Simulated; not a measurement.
A: K4BeAs2 (space group R-3m), a = b = 5.675 Å, c = 25.862 Å, α = β = 90.00°, γ = 120.00°
B: MgH2 (rutile), a = b = 4.4844 Å, c = 2.9967 Å, α = β = γ = 90.00°
C: AgAuO2 (space group P2_1/c), a = 5.6623 Å, b = 3.8529 Å, c = 5.4781 Å, α = 90.00°, β = 104.62°, γ = 90.00°
D: Mg (hcp, Mg type), a = 3.173 Å, b = 3.173 Å, c = 5.182 Å, α = 90.00°, β = 90.00°, γ = 120.00°
E: LaSF (space group P4/nmm), a = 4.0547 Å, b = 4.0547 Å, c = 6.9708 Å, α = 90.00°, β = 90.00°, γ = 90.00°

Scan: energy against volume (even scaling of the relaxed cell, symmetry kept). One method and one kind of scan serve all of them; meshes and ranges differ. AgAuO2 is run without spin polarisation and with no Hubbard U. All were relaxed with their symmetry unable to fall. LaSF is run without spin polarisation. Spin-orbit coupling is left out. This structure of AgAuO2 comes from the Materials Project and wasn't matched to a measured cell, so whether it has been observed is unchecked.

Task: Order them by bulk modulus at fixed cell shape (fitted) (lowest first) at the level r2SCAN (plane waves to 500 eV, PAW, scalar-relativistic).

Result: A (17.5 GPa), D (39.6 GPa), B (54.0 GPa), C (85.2 GPa), E (98.8 GPa)

(Under strain, the slope of the energy per volume gives the stress and its curvature an elastic modulus.)
